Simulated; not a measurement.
In the unnamed program at the PBEsol level (PAW), LiSn in the monoclinic phase (P2/m; Li on 2n, Sn on 2m, Li on 1e, Sn on 1a) relaxes to a = 5.107 Å, b = 3.171 Å, c = 7.697 Å, β = 105.6°. Li on 2n has 12 nearest neighbours from 2.95 Å (anticuboctahedral); Sn on 2m has 12 nearest neighbours from 2.95 Å (anticuboctahedral); Li on 1e has 12 nearest neighbours from 3.01 Å (cuboctahedral); Sn on 1a has 12 nearest neighbours from 2.98 Å (cuboctahedral). Against the elements it lies at -0.36 eV/atom, with no fitted shifts.

Electronic character: metallic (no gap).

An equation-of-state fit gives a bulk modulus of 36.6 GPa. Bader charges are Li +0.84 to +0.85, Sn -0.90 to -0.81 e.

The workflow started from an entry of the Crystallography Open Database (COD). Its standing as an ambient phase is unchecked. The cell was relaxed with PBEsol under the symmetry of its start; whether a distortion lowers the energy is not shown. Axis ratios of metals converge slowly with the k-mesh, so a and c are less sure than the volume. The references are the lowest solids computed at this level, not always the standard phases. Spin–orbit coupling is left out wherever it is not named.

Potentials: the later of the program's two PAW sets.
